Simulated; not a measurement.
Cu3Se2:
```xyz
10
Lattice="6.1358 0.0000 0.0000 0.0000 6.1358 0.0000 0.0000 0.0000 4.3016" Properties=species:S:1:pos:R:3 pbc="T T T"
Cu     0.0000     0.0000     0.0000
Cu     3.0679     3.0679     0.0000
Cu     2.1732     5.2411     1.0040
Cu     5.2411     3.9626     3.2976
Cu     3.9626     0.8947     1.0040
Cu     0.8947     2.1732     3.2976
Se     1.4356     4.5035     3.1303
Se     4.5035     4.7002     1.1713
Se     4.7002     1.6323     3.1303
Se     1.6323     1.4356     1.1713
```

Relaxed with LDA. Special points in fractions of this cell's reciprocal vectors: Γ (0.000, 0.000, 0.000); X (0.000, 0.500, 0.000); M (0.500, 0.500, 0.000); Z (0.000, 0.000, 0.500); R (0.000, 0.500, 0.500); A (0.500, 0.500, 0.500).

Question: List the band energies nearest the Fermi level at these points for plane-wave PAW LDA.

Answer: In eV from the Fermi level; about four levels below and three above (degenerate sets whole), none deeper than 8.9 eV; points with the same levels are listed once.

| k | below | above |
|---|---|---|
| Γ | -0.92 -0.92 -0.64 -0.06 | 0.70 0.74 0.74 |
| X | -0.46 -0.46 -0.01 -0.01 | 2.30 2.30 2.94 2.94 |
| M | -0.93 -0.93 -0.27 -0.27 | 2.97 2.97 3.03 3.03 |
| Z | -1.70 -1.70 -1.24 -0.28 -0.28 | 3.30 3.47 5.07 |
| R | -1.59 -1.59 -0.99 -0.99 | 0.03 0.03 3.39 3.39 |
| A | -1.03 -1.03 -0.98 -0.98 | 0.15 0.15 1.88 1.88 |

Space group P-42_1m. The workflow started from an entry of the Crystallography Open Database (COD). Its standing as an ambient phase is unchecked. The LDA relaxation kept the symmetry of its start; its stability against distortions is not shown here. The run is not spin-polarised. Scalar-relativistic: spin–orbit coupling is off unless named, which matters more the heavier the elements.

Potentials: the later of the program's two PAW sets.
